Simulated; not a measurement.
Monolayer HfS2 (1T, P-3m1 in the vacuum cell, 3 atoms) under equal strain ε along x and y, atoms relaxed, the unnamed program at the PBE level (PAW). Strained cells keep size and symmetry, so buckling is not allowed; words on stability below refer to the unstrained layer.

| ε (%) | tension xx (N/m) | gap on the k-mesh (eV) |
|---|---|---|
| -4 | -4.47 | 0.76 |
| -2 | ? | ? |
| 0 | 0.00 | 1.31 |
| 2 | 1.73 | 1.53 |
| 4 | 3.18 | 1.73 |

Problem. Fit the shown tensions and predict the withheld one.

Solution. A parabola gives σ = -0.01 + 95.5ε + (-398)ε² N/m, whose slope estimates C11 + C12. At ε = -0.02 that is -2.08 N/m. The run itself gave -2.05 N/m.

Problem. Do the same for the gap, with a straight line.

Solution. E_g = 1.27 + (12.21)ε eV gives 1.03 eV. The run gave 1.05 eV.

A layer that has been made, often on a substrate. The PBE relaxation kept the symmetry of its start; its stability against distortions is not shown here. No spin polarisation was allowed. Spin–orbit coupling is left out wherever it is not named.

Potentials: the later of the program's two PAW sets.
